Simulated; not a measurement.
**A decomposition energy, worked out: TeWS4**

All numbers below come from DFT PBE, scalar-relativistic, plane waves, PAW. All cells share a 420 eV cutoff and Γ-centred k meshes spaced at most about 0.3 Å⁻¹ (about 0.25 or finer for metals, 2π included). No spin polarisation.

Energies over the elements count from the elements' standard structures at the same level, with no fitted energy shifts.

All energies are static (0 K, no zero-point motion). Weakly bound directions are ill-defined at this level, which has no dispersion term (WS2 P6_3/mmc). These runs have no spin–orbit coupling, which can matter for Te and W. The reference forms of S and Te are held partly by dispersion forces, which this level lacks.

A trial structure of TeWS4 (reached from: CrWO4 type (Cmmm); relaxed: space group Cmmm (No. 65), a = 8.413 Å, b = 8.483 Å, c = 3.852 Å) has a formation energy of 0.009 eV/atom. At its composition the lowest mixture among the elements and 9 reference phases computed alike (others may be missing) consists of these:

```tsv
phase	source	ΔE_f (eV/atom)
Te (solid)	element	0.000
S (solid)	element	-0.001
WS2 (P6_3/mmc)	Materials Project	-0.833
```

The lowest database cell of S (-0.001) lies slightly below the reference, hence the non-zero entry.

Question: Write the balanced decomposition and find its energy per atom, per formula unit and per mole of formula units.

Answer: Balancing Te, W and S gives TeWS4 → Te + 2 S + WS2. The left side holds 6 atoms, and the products take 1/6 (Te), 2/6 (S) and 3/6 (WS2) of them. The mixture therefore lies at 1/6 × (0.000) + 2/6 × (-0.001) + 3/6 × (-0.833) = -0.417 eV/atom. The reaction energy is -0.417 − (0.009) = -0.426 eV/atom. Times 6 atoms that is -2.556 eV per TeWS4, and times 96.485 it is -247 kJ per mole of TeWS4. Decomposition is downhill, so the trial structure is unstable against this mixture.
